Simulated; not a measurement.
Formation energy of AcTl3 in the AuCu3-type structure

Method: PBE, scalar-relativistic; no spin polarisation; PAW, 600 eV, 8×8×8 k-mesh, Gaussian smearing of 0.05 eV; PAW files: the program's generated set soft_2.

The cell came from substitution into a structure type; no database entry of this phase was matched, which doesn't show that none exists.

It takes space group Pm-3m (No. 221, cubic). The conventional cell has a = 5.024 Å, b = 5.024 Å, c = 5.024 Å, α = 90.00°, β = 90.00°, γ = 90.00°. Around Ac (site symmetry m-3m) lie 12 Tl at 3.55 Å. Tl (site symmetry 4/mmm) has 4 Ac at 3.55 Å and 8 Tl at 3.55 Å as nearest neighbours. (Neighbours are counted to 15 % beyond the shortest distance.)

The elements were computed in their standard states with the same datasets, cutoff and functional (metals past bismuth relaxed, though not below 94.5 % of their measured volumes, the rest of the way estimated from pressure and bulk modulus). Absolute energies hang on the potentials; compare differences alone.

Energy of the relaxed cell (4 atoms, smearing extrapolated to zero): -50368.246 eV. Elements, in eV/atom: Ac -16034.583, Tl -11444.151.

Problem. What is the formation energy?

Solution. [-50368.246 − (1 × -16034.583 + 3 × -11444.151)] / 4 = -0.30 eV/atom, or -29 kJ per mole of atoms.

The value is for 0 K, without zero-point energy. A negative value shows stability against the elements alone, not against other compounds or structures.

No spin–orbit coupling, a notable omission for heavy elements.

Run times: 8 of the runs behind this (PBE single point; inputs of 4 atoms) needed 25 s to 1.8 min of wall time each (median 28 s), on 2 threads (processor not recorded). The program was a development build.
